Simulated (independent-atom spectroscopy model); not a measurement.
Simulated microprobe data: single-scattering Monte Carlo (8000 tracks, Dirac elastic cross sections, Joy-Luo stopping), k-ratios against notional pure-element standards, absorption on the way out, no fluorescence or Coster-Kronig feeding. H to Be give no line.

Task: At 20 keV and take-off angle 52.5° a compound of density 4.517 g/cm³ gives the k-ratios K Kα 0.134, Th Mα 0.332, Cu Kα 0.227, S Kα 0.210. It holds only these elements. What is its simplest formula?

Result: The composition follows by iterating the matrix correction: K₂ThCu₂S₄, with mass fractions K 13.8 %, Th 41.0 %, Cu 22.5 %, S 22.7 %. The matrix corrections, mass fraction over k-ratio, are K 1.03, Th 1.24, Cu 0.99, S 1.08; the escaping fractions of the generated X-rays are K 0.82, Th 0.77, Cu 0.95, S 0.72.

Run: 1.0 s of CPU time on 1 thread of Intel(R) Xeon(R) Processor @ 2.60GHz (shared host), peak memory 0.87 GiB. The time includes the standards where they had not yet been cached.
